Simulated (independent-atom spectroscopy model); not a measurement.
## X-ray reflectivity of TiN / SiC

Calculated: specular X-ray reflectivity by Parratt recursion with Névot-Croce roughness and Henke factors; no beam divergence or background; θ is the grazing angle of incidence, not 2θ. Photon energy 8047.8 eV; layers from the top.

| layer | density (g/cm³) | thickness (nm) | roughness of its top (nm) |
| --- | --- | --- | --- |
| TiN | 4.71 | 6.89 | 0.45 |
| SiC | 3.21 | substrate | 0.14 |

| θ (°) | log₁₀ R |
| --- | --- |
| 0.1 | -0.02 |
| 0.15 | -0.03 |
| 0.2 | -0.05 |
| 0.25 | -0.09 |
| 0.3 | -0.58 |
| 0.35 | -0.87 |
| 0.4 | -1.14 |
| 0.45 | -1.41 |
| 0.5 | -1.69 |
| 0.55 | -1.99 |
| 0.6 | -2.32 |
| 0.65 | -2.65 |
| 0.7 | -2.93 |
| 0.75 | -3.07 |
| 0.8 | -3.08 |
| 0.85 | -3.05 |
| 0.9 | -3.04 |
| 0.95 | -3.07 |
| 1 | -3.14 |
| 1.05 | -3.25 |
| 1.1 | -3.40 |
| 1.15 | -3.58 |
| 1.2 | -3.82 |
| 1.25 | -4.09 |
| 1.3 | -4.35 |
| 1.35 | -4.47 |
| 1.4 | -4.42 |
| 1.45 | -4.31 |
| 1.5 | -4.23 |
| 1.55 | -4.19 |
| 1.6 | -4.21 |
| 1.65 | -4.27 |
| 1.7 | -4.37 |
| 1.75 | -4.52 |
| 1.8 | -4.74 |
| 1.85 | -5.02 |
| 1.9 | -5.40 |
| 1.95 | -5.76 |
| 2 | -5.71 |
| 2.05 | -5.45 |

The reflectivity stays below one half from 0.3° on. Away from its ends the grid shows 3 minima deeper than 0.02 in log₁₀ R, and log₁₀ R is -5.4 at 2.05°.
